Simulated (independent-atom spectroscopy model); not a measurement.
## X-ray reflectivity of ZnSe / Si

Simulated: specular X-ray reflectivity by Parratt recursion with Névot-Croce roughness and Henke factors; no beam divergence or background; θ is the grazing angle of incidence, not 2θ. Photon energy 6930.3 eV; layers from the top.

```
layer  density (g/cm³)  thickness (nm)  roughness of its top (nm)
 ZnSe             4.83            1.77                       0.59
   Si             2.33       substrate                       0.59
```

| θ (°) | log₁₀ R |
| --- | --- |
| 0.1 | -0.01 |
| 0.15 | -0.02 |
| 0.2 | -0.03 |
| 0.25 | -0.09 |
| 0.3 | -0.87 |
| 0.35 | -1.26 |
| 0.4 | -1.53 |
| 0.45 | -1.73 |
| 0.5 | -1.91 |
| 0.55 | -2.06 |
| 0.6 | -2.19 |
| 0.65 | -2.31 |
| 0.7 | -2.43 |
| 0.75 | -2.53 |
| 0.8 | -2.64 |
| 0.85 | -2.73 |
| 0.9 | -2.83 |
| 0.95 | -2.92 |
| 1 | -3.01 |
| 1.05 | -3.10 |
| 1.1 | -3.19 |
| 1.15 | -3.28 |
| 1.2 | -3.37 |
| 1.25 | -3.46 |
| 1.3 | -3.55 |
| 1.35 | -3.64 |
| 1.4 | -3.73 |
| 1.45 | -3.82 |
| 1.5 | -3.92 |
| 1.55 | -4.01 |
| 1.6 | -4.11 |
| 1.65 | -4.21 |
| 1.7 | -4.31 |
| 1.75 | -4.41 |
| 1.8 | -4.51 |
| 1.85 | -4.62 |
| 1.9 | -4.72 |
| 1.95 | -4.83 |
| 2 | -4.94 |
| 2.05 | -5.06 |

The reflectivity stays below one half from 0.3° on. Away from its ends the grid shows no minima deeper than 0.02 in log₁₀ R, and log₁₀ R is -5.1 at 2.05°.
